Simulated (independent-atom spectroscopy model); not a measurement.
# Angle-resolved photoemission from 1.7 nm Ga₂O₃ on MgO

Simulated: angle-resolved photoelectron peak ratio of a uniform film on a substrate, with effective attenuation lengths from TPP-2M inelastic mean free paths (nominal band gaps) corrected for elastic scattering by the single-scattering albedo, Dirac-Hartree-Slater cross sections, magic-angle geometry in the dipole approximation. Angles are from the surface normal. Film Ga₂O₃ (5.85 g/cm³) on MgO (3.58 g/cm³), photon energy 1486.7 eV, peaks Ga 2p3/2 (film) and Mg 1s (substrate).

Attenuation lengths: 0.713 nm for the film peak in the film, 0.455 nm for the substrate peak in the film and 0.545 nm in the substrate.

The ratio is R = R∞·[1 − exp(−d/(L_f cos θ))]/exp(−d/(L_s cos θ)), with L_f and L_s the first two lengths and R∞ = 1.711 the ratio of the bulk signals, which holds the third.

```tsv
emission angle (°)	film/substrate ratio
0	65.1
10	69.2
20	83.9
30	120
40	214
```
